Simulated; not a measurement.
The end point of a relaxation of Ru. Space group P6₃/mmc (No. 194), AFLOW prototype A_hP4_194_ac (A3', as in La). All values below come from r2SCAN (plane waves to 500 eV, PAW, scalar-relativistic).

```cif
data_Ru4
_chemical_formula_sum 'Ru4'
_space_group_name_H-M_alt 'P63/mmc'
_space_group_IT_number 194
_space_group_name_Hall '-P 6c 2c'
_cell_length_a 2.69041
_cell_length_b 2.69041
_cell_length_c 8.64222
_cell_angle_alpha 90.000
_cell_angle_beta 90.000
_cell_angle_gamma 120.000
loop_
_atom_site_label
_atom_site_type_symbol
_atom_site_symmetry_multiplicity
_atom_site_Wyckoff_symbol
_atom_site_fract_x
_atom_site_fract_y
_atom_site_fract_z
_atom_site_occupancy
Ru1 Ru 2 a 0.00000 0.00000 0.00000 1
Ru2 Ru 2 c 0.33333 0.66667 0.25000 1
```

```json
{
 "volume_per_atom": "13.54 Å³",
 "band_gap": "no gap (metallic)",
 "Density of states at the Fermi level": "about 1.2 states/eV/atom (0.05 eV Fermi–Dirac broadening, 20×20×6 k-mesh)",
 "shortest_distances": "Ru–Ru 2.66 Å",
 "k-mesh": "20×20×6"
}
```

No spin polarisation in the result.

The run could not lose the symmetry of its start, so the end can be a saddle point.

All atoms sit on sites fixed by symmetry, so only the cell could relax.

The relaxed structure here is a generated cell of Ru: the first start was made by placing the elements on the sites of a structure type, and the end was not matched to a known phase here, so it may be hypothetical. A known form of Ru has the same space group but another cell.
